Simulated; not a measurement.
Eu:
```yaml
crystal:
  lattice:
    - [1.83515, -3.18077, 0.00000]
    - [1.83515, 3.18077, 0.00000]
    - [0.00000, 0.00000, 5.91401]
  atoms:
    - { symbol: Eu, position: [0.83352, 0.16648, 0.75000] }
    - { symbol: Eu, position: [0.16648, 0.83352, 0.25000] }
```

Relaxed with LDA. The run started spin-polarised and ended ferromagnetic. Special points in fractions of this cell's reciprocal vectors: Γ (0.000, 0.000, 0.000); Y (-0.500, 0.500, 0.000); C0 (-0.333, 0.667, 0.000); Σ0 (0.333, 0.333, 0.000); Z (0.000, 0.000, 0.500); A0 (0.333, 0.333, 0.500); E0 (-0.333, 0.667, 0.500); T (-0.500, 0.500, 0.500); S (0.000, 0.500, 0.000); R (0.000, 0.500, 0.500).

List the band energies nearest the Fermi level at these points for LDA (plane waves, PAW).

In eV from the Fermi level; about four levels below and three above (degenerate sets whole), none deeper than 8.9 eV; points with the same levels are listed once.

```tsv
k	below	above
Γ ↑	-0.35 -0.35 -0.29 -0.28	1.52 1.90 1.91
Y ↑	-0.33 -0.32 -0.29 -0.26	0.56 1.64 1.65
C0 ↑	-0.33 -0.33 -0.32 -0.32 -0.20 -0.11	1.30 1.31 2.63
Z ↑	-0.32 -0.32 -0.32 -0.32 -0.28 -0.28	1.11 1.11 1.82 1.82
A0 ↑	-0.41 -0.41 -0.32 -0.32	0.07 0.07 0.10 0.10
T ↑	-0.33 -0.33 -0.32 -0.32	0.21 0.21 2.08 2.08
S ↑	-0.33 -0.32 -0.29 -0.26	0.57 1.63 1.66
Γ ↓	-3.67 -1.09	2.35 2.86 2.87 2.88
Y ↓	-0.64 -0.43 -0.02	1.50 2.49 2.72
C0 ↓	-0.02	0.68 0.68 0.85
Z ↓	-2.14 -2.14	1.84 1.84 2.88 2.88
A0 ↓	–	0.44 0.44 0.66 0.66
T ↓	-0.86 -0.86	1.01 1.01 2.69 2.69
S ↓	-0.65 -0.43 -0.03	1.50 2.50 2.71
R ↓	-0.86 -0.86	1.00 1.00 2.69 2.69
```

Space group P6_3/mmc (hcp (Mg type)). The workflow started from a Materials Project entry (that database holds measured and hypothetical structures alike); the Crystallography Open Database copy checked does not list it. It is not the phase usual at ambient conditions (space group No. 229). Symmetry was held in the LDA relaxation; its stability against distortions is not shown here. Spin order of the final state: ferromagnetic, chosen from 5 collinear starts compared on coarse meshes (ties went to the first, and starts can fall back to one state), not a proven ground state. The 4f shell is in the valence, and the state reached may lie above the lowest one. No Hubbard U is applied. Point labels and valley counts follow the cell and symmetry of the run, lower than the named group. Scalar-relativistic: spin–orbit coupling is off unless named, which matters more the heavier the elements.

Potentials: the later of the program's two PAW sets.
